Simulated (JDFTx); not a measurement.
An input for JDFTx (a modified build) (MoPt2(101), linear PCM (GLSSA13), water, 0.5 M KCl; bohr, hartree) and the course of its log:

```
lattice \
  7.4911389197 -3.7455694598 0.0000000000 \
  0.0000000000 8.2754727902 0.0000000000 \
  0.0000000000 0.0000000000 40.0621938421
coords-type Lattice
ion Mo 0.4876788106 0.9753576215 -0.1135159671 0
ion Mo 0.5849681090 0.1699362183 0.0000000000 0
ion Mo 0.6822574074 0.3645148151 0.1135159671 0
ion Pt 0.1846901930 0.3693803863 -0.0887448596 0
ion Pt 0.8882566900 0.7765133803 -0.0415626710 0
ion Pt 0.2816795280 0.5633590563 0.0415626710 0
ion Pt 0.9852460250 0.9704920503 0.0887448596 0
ion-species pseudo/mo_pbe_v1.upf
ion-species pseudo/pt_pbe_v1.4.upf
elec-cutoff 20 100
elec-ex-corr gga-PBE
coulomb-interaction Slab 001
coulomb-truncation-embed 0 0 0
kpoint-folding 6 6 1
elec-smearing Fermi 0.01
elec-n-bands 68
target-mu -0.109880
electronic-scf nIterations 100 energyDiffThreshold 1e-07
fluid LinearPCM
pcm-variant GLSSA13
fluid-solvent H2O
fluid-cation K+ 0.5
fluid-anion Cl- 0.5
fluid-minimize nIterations 400 knormThreshold 1e-12
wavefunction read f0.wfns
elec-initial-eigenvals f0.eigenvals
elec-initial-fillings read f0.fillings
fluid-initial-state f0.fluidState
dump-name f0_u0.$VAR
dump End State Ecomponents EigStats BandEigs Forces ElecDensity IonicPositions Fillings Kpoints Dtot FluidDebug BoundCharge FluidDensity
```

```
[one cycle in 5 is shown, and the last three; fluid-solver lines are left out]
	FillingsUpdate:  mu: -0.109880000  nElectrons: 112.142745
SCF: Cycle:  0   G: -542.362988283219238   dG: +7.066e+00   |Residual|: 3.687e-01   |deigs|: 4.968e-07
	FillingsUpdate:  mu: -0.109880000  nElectrons: 106.774734
SCF: Cycle:  5   G: -549.361109345795967   dG: -3.520e-02   |Residual|: 3.318e-02   |deigs|: 1.657e-03
	FillingsUpdate:  mu: -0.109880000  nElectrons: 106.633367
SCF: Cycle: 10   G: -549.406934425341888   dG: -2.821e-02   |Residual|: 2.174e-02   |deigs|: 7.687e-04
	FillingsUpdate:  mu: -0.109880000  nElectrons: 106.131311
SCF: Cycle: 15   G: -549.427634566398410   dG: -2.441e-01   |Residual|: 9.263e-03   |deigs|: 4.536e-03
	FillingsUpdate:  mu: -0.109880000  nElectrons: 105.621984
SCF: Cycle: 20   G: -549.418845710750247   dG: +5.638e-03   |Residual|: 1.512e-02   |deigs|: 1.104e-03
	FillingsUpdate:  mu: -0.109880000  nElectrons: 105.111662
SCF: Cycle: 25   G: -549.359282482911112   dG: +6.115e-02   |Residual|: 4.012e-02   |deigs|: 2.294e-03
	FillingsUpdate:  mu: -0.109880000  nElectrons: 105.914683
SCF: Cycle: 30   G: -549.417675071297367   dG: +1.693e-03   |Residual|: 1.493e-02   |deigs|: 1.874e-03
	FillingsUpdate:  mu: -0.109880000  nElectrons: 105.859322
SCF: Cycle: 35   G: -549.420729538959904   dG: -3.977e-04   |Residual|: 1.153e-02   |deigs|: 1.013e-04
	FillingsUpdate:  mu: -0.109880000  nElectrons: 105.866492
SCF: Cycle: 40   G: -549.419981113720723   dG: -7.010e-05   |Residual|: 1.183e-02   |deigs|: 7.729e-04
	FillingsUpdate:  mu: -0.109880000  nElectrons: 105.680740
SCF: Cycle: 45   G: -549.424533914953486   dG: -3.106e-05   |Residual|: 1.329e-03   |deigs|: 9.748e-05
	FillingsUpdate:  mu: -0.109880000  nElectrons: 105.705615
SCF: Cycle: 50   G: -549.424539468932721   dG: -2.968e-04   |Residual|: 1.807e-03   |deigs|: 4.201e-04
	FillingsUpdate:  mu: -0.109880000  nElectrons: 105.713008
SCF: Cycle: 55   G: -549.424822758828213   dG: -5.636e-05   |Residual|: 9.117e-04   |deigs|: 5.534e-04
	FillingsUpdate:  mu: -0.109880000  nElectrons: 105.724289
SCF: Cycle: 60   G: -549.424715615419018   dG: +1.788e-04   |Residual|: 3.285e-03   |deigs|: 4.854e-04
	FillingsUpdate:  mu: -0.109880000  nElectrons: 105.821023
SCF: Cycle: 65   G: -549.424736026463279   dG: +2.265e-04   |Residual|: 3.407e-03   |deigs|: 9.740e-05
	FillingsUpdate:  mu: -0.109880000  nElectrons: 105.780482
SCF: Cycle: 70   G: -549.425087138798062   dG: -8.868e-05   |Residual|: 8.365e-04   |deigs|: 1.077e-04
	FillingsUpdate:  mu: -0.109880000  nElectrons: 105.779271
SCF: Cycle: 75   G: -549.425153742826751   dG: +7.120e-06   |Residual|: 7.058e-04   |deigs|: 1.408e-05
	FillingsUpdate:  mu: -0.109880000  nElectrons: 105.827884
SCF: Cycle: 80   G: -549.424960614902034   dG: -5.508e-05   |Residual|: 2.504e-03   |deigs|: 5.826e-05
	FillingsUpdate:  mu: -0.109880000  nElectrons: 105.820457
SCF: Cycle: 85   G: -549.425074831864208   dG: -1.689e-06   |Residual|: 1.775e-03   |deigs|: 1.189e-05
	FillingsUpdate:  mu: -0.109880000  nElectrons: 105.823394
SCF: Cycle: 90   G: -549.425153498362420   dG: +2.341e-05   |Residual|: 1.223e-03   |deigs|: 4.345e-05
	FillingsUpdate:  mu: -0.109880000  nElectrons: 105.823145
SCF: Cycle: 95   G: -549.425104333883837   dG: +9.029e-06   |Residual|: 1.550e-03   |deigs|: 1.385e-05
	FillingsUpdate:  mu: -0.109880000  nElectrons: 105.814867
SCF: Cycle: 97   G: -549.425164209037234   dG: +2.376e-05   |Residual|: 9.349e-04   |deigs|: 2.123e-04
	FillingsUpdate:  mu: -0.109880000  nElectrons: 105.815580
SCF: Cycle: 98   G: -549.425175875497303   dG: -1.167e-05   |Residual|: 8.039e-04   |deigs|: 3.501e-05
	FillingsUpdate:  mu: -0.109880000  nElectrons: 105.816075
SCF: Cycle: 99   G: -549.425183290758923   dG: -7.415e-06   |Residual|: 7.118e-04   |deigs|: 3.862e-05
SCF: None of the convergence criteria satisfied after 100 iterations.
IonicMinimize: Iter:   0  G: -549.425183290758923  |grad|_K:  0.000e+00
IonicMinimize: Converged (|grad|_K<1.000000e-04).
```

This run gave no converged result. The electronic loop ended without meeting its threshold, so the last energy, electron count and forces aren't results.
